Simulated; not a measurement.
FeCo:
```yaml
crystal:
  lattice:
    - [2.84487, 0.00000, 0.00000]
    - [0.00000, 2.84487, 0.00000]
    - [0.00000, 0.00000, 2.84487]
  atoms:
    - { symbol: Fe, position: [0.00000, 0.00000, 0.00000] }
    - { symbol: Co, position: [0.50000, 0.50000, 0.50000] }
```
The run is spin-polarised.

This is the PBE-relaxed structure.

Problem. All from DFT-PBE with PAW potentials, unless another level is named. Estimate the magnetic order.

Solution. ferromagnetic.

Space group Pm-3m (CsCl type). The cell was relaxed with PBE under the symmetry of its start. Magnetic state: ferromagnetic, chosen from 5 collinear starts compared on coarse meshes (ties went to the first, and starts can fall back to one state), not a proven ground state. Textbook magnetic order: ferromagnetic.

Potentials: the later of the program's two PAW sets.
